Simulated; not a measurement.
MoS2:
```
CELL_PARAMETERS angstrom
      1.58805     0.91686     6.22387
     -1.58805     0.91686     6.22387
      0.00000    -1.83372     6.22387
ATOMIC_POSITIONS crystal
  Mo 0.00000 0.00000 0.00000
  S  0.74977 0.74977 0.74977
  S  0.58352 0.58352 0.58352
```

Relaxed with r²SCAN+D4.

Give charges and volumes of the independent atoms from Bader basins, DFT-r²SCAN+D4 with PAW potentials.



| atom | Bader charge (e) | Bader volume (Å³) |
|---|---|---|
| Mo1 | +1.31 | 12.4 |
| S2 | -0.66 | 21.0 |
| S3 | -0.66 | 21.0 |

Space group R3m. Symmetry was held in the r²SCAN+D4 relaxation. The run is not spin-polarised.

Potentials: the later of the program's two PAW sets.
